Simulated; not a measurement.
This cell of TiS$_{2}$ (CdI2 type) is off equilibrium:

```yaml
crystal:
  lattice:
    - [6.62963, 0.00000, 0.00000]
    - [-1.65741, 2.87071, 0.00000]
    - [0.00000, 0.00000, 5.44639]
  atoms:
    - { symbol: Ti, position: [0.97529, 0.97529, 0.00895] }
    - { symbol: Ti, position: [0.52471, 0.02471, 0.99105] }
    - { symbol: S, position: [0.33469, 0.33469, 0.27842] }
    - { symbol: S, position: [0.83197, 0.33197, 0.24354] }
    - { symbol: S, position: [0.16531, 0.66531, 0.72158] }
    - { symbol: S, position: [0.66803, 0.66803, 0.75646] }
```

Computed with LDA (plane waves to 420 eV, PAW, scalar-relativistic). k mesh 8×16×9 (Γ-centred), Fermi-Dirac smearing 0.05 eV. Compression counts positive. With partly filled bands, energies and forces of such displacements shift with the k mesh and the smearing. The relaxation of TiS2 began in C2/m and ended in P-3m1, the group of the undisplaced crystal. TiS2 is run without spin polarisation. TiS2 was relaxed with its symmetry unable to fall.

Question: Predict the force on every atom, in eV/Å.

Answer: 
| atom | Fx | Fy | Fz |
|---|---|---|---|
| Ti1 | 3.207 | 1.852 | -1.180 |
| Ti2 | -3.207 | -1.852 | 1.180 |
| S3 | -0.075 | -0.043 | -1.220 |
| S4 | 0.230 | 0.133 | 2.155 |
| S5 | 0.075 | 0.043 | 1.220 |
| S6 | -0.230 | -0.133 | -2.155 |

Question: What is the stress tensor (GPa)?

Answer: 
```
    3.3     -0.8      0.9
   -0.8      4.2      0.5
    0.9      0.5      3.0
```
The pressure, a third of the trace, is 3.5 GPa.

(For displaced atoms, the force is minus the slope of the energy, and its curvature is a force constant, which sets phonon frequencies.)
